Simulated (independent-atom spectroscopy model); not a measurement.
**X-ray reflectivity of Nb₂O₅ / InP**

Calculated: specular X-ray reflectivity by Parratt recursion with Névot-Croce roughness and Henke factors; no beam divergence or background; θ is the grazing angle of incidence, not 2θ. Photon energy 17479.3 eV; layers from the top.

```
layer  density (g/cm³)  thickness (nm)  roughness of its top (nm)
Nb₂O₅             4.45            4.28                       0.15
  InP             4.81       substrate                       0.98
```

```
θ (°)  log₁₀ R
  0.1    -0.01
 0.15    -0.79
  0.2    -1.70
 0.25    -2.22
  0.3    -2.58
 0.35    -2.85
  0.4    -3.08
 0.45    -3.29
  0.5    -3.48
 0.55    -3.66
  0.6    -3.83
 0.65    -3.99
  0.7    -4.13
 0.75    -4.26
  0.8    -4.37
 0.85    -4.49
  0.9    -4.59
 0.95    -4.70
    1    -4.80
 1.05    -4.89
  1.1    -4.98
 1.15    -5.07
  1.2    -5.16
 1.25    -5.24
  1.3    -5.32
 1.35    -5.40
  1.4    -5.48
 1.45    -5.55
  1.5    -5.62
 1.55    -5.69
  1.6    -5.76
 1.65    -5.83
  1.7    -5.90
 1.75    -5.97
  1.8    -6.03
 1.85    -6.10
  1.9    -6.16
 1.95    -6.22
    2    -6.29
 2.05    -6.35
  2.1    -6.41
 2.15    -6.47
  2.2    -6.53
 2.25    -6.59
  2.3    -6.65
 2.35    -6.71
  2.4    -6.77
 2.45    -6.83
  2.5    -6.89
 2.55    -6.94
```

The reflectivity stays below one half from 0.15° on. Away from its ends the grid shows no minima deeper than 0.02 in log₁₀ R, and log₁₀ R is -6.9 at 2.55°.
